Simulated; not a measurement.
CdTe (P3_221) was relaxed and computed twice (plane waves, PAW), once with HSE06 and once with PBE.

|  | run 1 | run 2 |
|---|---|---|
| cell | a = 4.570 Å, b = 4.570 Å, c = 10.420 Å, α = 90.00°, β = 90.00°, γ = 120.00° | a = b = 4.6177 Å, c = 10.4816 Å, α = β = 90.00°, γ = 120.00° |
| gap (eV) | 0.87 | none |

Problem. Which run used which functional?

Solution. Run 1 is HSE06, run 2 is PBE.

Constructed cells (a structure type filled with these elements, in neither database checked): CdTe, P3_221 (Cd on 3a, Te on 3b). Not the usual ambient phase: CdTe, P3_221 (Cd on 3a, Te on 3b). All cells were relaxed under the symmetry of their starts (and spin orders); stability against distortions was not tested throughout. Spin–orbit coupling is left out wherever it is not named.

Potentials: the later of the program's two PAW sets.

The program is a plane-wave DFT code.
